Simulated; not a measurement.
**Phonons of ThSO (PbFCl-type structure)**

Computed with an electronic-structure code (plane waves, PAW, 420 eV cutoff): PBEsol, scalar-relativistic, no spin polarisation, Gaussian smearing of 0.05 eV. The datasets are the program's generated set soft_2.

```
Th O S
1.0
     3.93659    0.00000    0.00000
     0.00000    3.93659    0.00000
     0.00000    0.00000    6.69523
Th O S
2 2 2
Direct
  0.50000 0.00000 0.20032
  0.00000 0.50000 0.79968
  0.00000 0.00000 0.00000
  0.50000 0.50000 0.00000
  0.50000 0.00000 0.63817
  0.00000 0.50000 0.36183
```

The start was a prototype's sites filled with these elements; the Crystallography Open Database holds the compound in this structure.

Force constants come from finite displacements in a 2×2×1 supercell (the unit cell's 6×6×4 k-mesh, folded to it); the long-range dipole term is not included. Points in reciprocal vectors of this cell: Γ = (0.000, 0.000, 0.000), X = (0.000, 0.500, 0.000), M = (0.500, 0.500, 0.000), Z = (0.000, 0.000, 0.500), R = (0.000, 0.500, 0.500), A = (0.500, 0.500, 0.500).

The supercell isn't repeated along every axis, so wave vectors with a part along such an axis can't be had from it and are left out, and thermodynamic sums miss that dispersion.

Frequencies at the named points (cm⁻¹, imaginary ones negative):
```tsv
point	ω (cm⁻¹)
Γ	0 0 0 95 95 171 178 178 216 223 223 279 307 307 348 446 446 479
X	87 87 101 101 161 161 210 210 211 211 256 256 384 384 388 388 459 459
M	97 97 112 112 170 170 177 177 248 248 262 262 285 285 358 358 522 522
```

**Question.** Is the structure dynamically stable along this path, and where does the spectrum end?

**Answer.** Yes: no branch is imaginary beyond numerical noise. The highest frequency is 522 cm⁻¹, at M. Points that don't fit the supercell are interpolated. The crystal has a gap, so without the dipole term Γ lacks its LO–TO splitting and the top of the spectrum may be off.

**Question.** What does the harmonic approximation give for the vibrational free energy, entropy and heat capacity?

**Answer.** Zero-point energy 45.6 meV/atom.
```
T (K)  F_vib (meV/atom)  S (J/K per mole of atoms)  C_V (J/K per mole of atoms)
  100              42.8                        7.6                         11.4
  200              29.3                       18.2                         18.9
  300               5.9                       26.5                         21.8
  400             -25.1                       33.0                         23.1
  500             -62.0                       38.2                         23.7
  600            -103.9                       42.6                         24.1
  700            -150.0                       46.3                         24.3
  800            -199.7                       49.5                         24.4
  900            -252.6                       52.4                         24.5
 1000            -308.3                       55.0                         24.6
```

The highest mode, 522 cm⁻¹, is worth 750 K. At 300 K the heat capacity has reached 87 % of the classical limit 3R = 24.9 J/K per mole of atoms, since the stiffer modes are still partly frozen out.

Cost: 110 s on 4 threads of Arm Neoverse V1 (shared host), peak memory 1.6 GiB.

For elements this heavy, spin–orbit coupling would shift levels and gaps; it isn't included here.
